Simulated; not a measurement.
Problem. Volume from PBE minus that from PBE+D3(BJ) (% of the latter), each on its own relaxed cell (plane waves, PAW; no spin–orbit coupling, no Hubbard U), over 30 phases of the class «crystals with elements from indium on»: what sign and size do you expect?

Solution. Mean 11.6 %, median 10.3 %, mean absolute 11.7 %; eight in ten lie between 2.4 and 22.4 %, and 93 % are above zero.

Some cases that may be named, with their rank among the 30 from the lowest: TlCl, CsCl type -1.4 % (rank 1); PbF2, fluorite 1.9 % (rank 3); Bi2Te3, R-3m (Bi on 6c, Te on 3a, Te on 6c) 8.5 % (rank 15); TiTe2, CdI2 type 12.1 % (rank 16); WSe2, P6_3/mmc (W on 2c, Se on 4f) 22.5 % (rank 28); WS2, P6_3/mmc (W on 2c, S on 4f) 24.9 % (rank 29).

The phases are those computed here (of each formula those with measured values and the lowest at some level), not a balanced benchmark, and neither functional is the truth. Pairs that end in unlike spin orders or unlike minima (c/a over 6 % apart, 30 % for weakly bound crystals), magnets with 4f shells, solids of gases and phases set aside for tests are left out.

23 are weakly bound layers, chains or molecules. 10 relaxed far from the usual cell at some level.

Relaxed far from the usual cell of the phase: WSe2, P6_3/mmc (W on 2c, Se on 4f) with PBE; WS2, P6_3/mmc (W on 2c, S on 4f) with PBE. Weakly bound layers, chains or molecules computed without a dispersion correction, so cells and soft constants are ill determined: Bi2Te3, R-3m (Bi on 6c, Te on 3a, Te on 6c) with PBE; TiTe2, CdI2 type with PBE; WSe2, P6_3/mmc (W on 2c, Se on 4f) with PBE; WS2, P6_3/mmc (W on 2c, S on 4f) with PBE. All cells were relaxed under the symmetry of their starts (and spin orders); stability against distortions was not tested throughout. Named crystals with no word on spin ran without spin polarisation. Scalar-relativistic: spin–orbit coupling is off unless named, which matters more the heavier the elements.

Potentials: the later of the program's two PAW sets.

The program is a plane-wave DFT code.
